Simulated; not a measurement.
Na$_{6}$MgCl$_{8}$ in space group Fm-3m (No. 225; Na on 24d, Mg on 4a, Cl on 8c, Cl on 24e) at seven volumes, plane-wave PAW r²SCAN, atoms relaxed at each in a fixed cubic cell. One row is withheld.

```tsv
V (Å³/atom)	P (GPa)	gap on the k-mesh (eV)
21.035	2.82	6.42
21.729	1.72	6.30
22.422	?	?
23.116	0.00	6.08
23.809	-0.65	5.97
24.502	-1.21	5.87
25.196	-1.68	5.78
```

Problem. Fit the shown pressures and predict the withheld one.

Solution. P = (3/2)B₀(x^(7/2) − x^(5/2))[1 + (3/4)(B′ − 4)(x − 1)] with x = (V₀/V)^(2/3). Least squares on the six rows gives V₀ = 23.121 Å³/atom, B₀ = 23.9 GPa, B′ = 4.69. At V = 22.422, x = 1.0207 and P = 0.79 GPa. The run itself gave 0.80 GPa.

Problem. Do the same for the gap.

Solution. A parabola in y = ln(V/V₀) gives E_g = 6.08 + (-3.6)y + (1)y² eV; at y = -0.0307 that is 6.19 eV. The run gave 6.19 eV.

The first step of the workflow began from a Materials Project structure, measured or hypothetical; the Crystallography Open Database copy checked does not list it. Its standing as an ambient phase is unchecked. Symmetry was held in the r²SCAN relaxation; its stability against distortions is not shown here.

Potentials: the later of the program's two PAW sets.
